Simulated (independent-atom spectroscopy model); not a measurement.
## CeB₂ClO₄: ion backscattering

Material: CeB₂ClO₄, density 4.088 g/cm³ (from a cell in the Crystallography Open Database). Simulated ion backscattering from a thin film (Rutherford cross sections with L'Ecuyer screening, mean atomic weights, no energy loss or resonances); ideal resolution, and atoms about as light as the ion give no peak.

Conditions: 2 MeV ⁴He ions, scattering angle 165°.

| energy (keV) | assignment | relative intensity | kinematic factor | cross section (b/sr) |
| --- | --- | --- | --- | --- |
| 433 | B | 1.1 | 0.2166 | 0.0252 |
| 732 | O | 6.8 | 0.3659 | 0.0757 |
| 1281 | Cl | 8.5 | 0.6403 | 0.377 |
| 1787 | Ce | 100.0 | 0.8937 | 4.45 |
